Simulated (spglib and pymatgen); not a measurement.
A powder of Sr(ZnAs)₂ is trigonal.

Simulated powder pattern, Fe Kα, λ = 1.93735 Å (kinematic, ideal powder, no thermal factors, no anomalous dispersion; the 18 strongest lines at most, above 1 %, up to 2θ = 90°):

```
2θ (°)  I/Imax (%)
------  ----------
15.31          4.7
30.77           11
30.91          4.3
34.54          100
44.17           76
47.12           20
54.71           87
57.17          1.0
57.33           42
64.10          1.3
64.17          3.3
66.34           16
72.85           18
73.07          6.2
75.04           32
83.26           15
89.17          1.1
89.44          2.2
```

### Question
Index the lines and give the lattice centring and cell parameters.

### Answer
Centring P, a = b = 4.216 Å, c = 7.271 Å, α = β = 90.00°, γ = 120.00°. Lines: 15.31° (0001), 30.77° (1 0 -1 0), 30.91° (0002), 34.54° (0 1 -1 1)+(1 0 -1 1), 44.17° (0 1 -1 2)+(1 0 -1 2), 47.12° (0003), 54.71° (1 1 -2 0), 57.17° (1 1 -2 1), 57.33° (1 0 -1 3)+(0 1 -1 3), 64.10° (2 0 -2 0), 64.17° (1 1 -2 2), 66.34° (2 0 -2 1)+(0 2 -2 1), 72.85° (2 0 -2 2)+(0 2 -2 2), 73.07° (0 1 -1 4)+(1 0 -1 4), 75.04° (1 1 -2 3), 83.26° (0 2 -2 3)+(2 0 -2 3), 89.17° (2 1 -3 0), 89.44° (1 1 -2 4). The structure behind the pattern has space group P-3m1 (No. 164); the lines alone need not fix it.

Structure: Materials Project mp-7770, relaxed with DFT. Analysis: spglib and pymatgen, 0.01 Å.
